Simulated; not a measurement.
Given:

NbO:
```
NbO
1.0
    4.23350     0.00000     0.00000
    0.00000     4.23350     0.00000
    0.00000     0.00000     4.23350
Nb O
3 3
Direct
  0.00000   0.50000   0.50000
  0.50000   0.00000   0.50000
  0.50000   0.50000   0.00000
  0.50000   0.00000   0.00000
  0.00000   0.50000   0.00000
  0.00000   0.00000   0.50000
```

This is the PBE-relaxed structure.

Q: All from DFT-PBE with PAW potentials, unless another level is named. Estimate the electronic character.

A: metallic (no gap).

Q: Predict the density of states at the Fermi level.

A: 0.41 states/eV per atom (mean over ±0.08 eV).

Q: Predict the formation energy from the elements (no fitted shifts).

A: -2.00 eV/atom.

Space group Pm-3m. The workflow started from an entry of the Crystallography Open Database (COD), which files this formula under 3 space groups. Its standing as an ambient phase is unchecked. The PBE relaxation kept the symmetry of its start; its stability against distortions is not shown here. The run is not spin-polarised. With an odd number of electrons in the cell and no spin polarisation, the count alone makes it a metal. The references are the lowest solids computed at this level, not always the standard phases (solids in place of the gases). Spin–orbit coupling is left out wherever it is not named.

Potentials: the later of the program's two PAW sets.
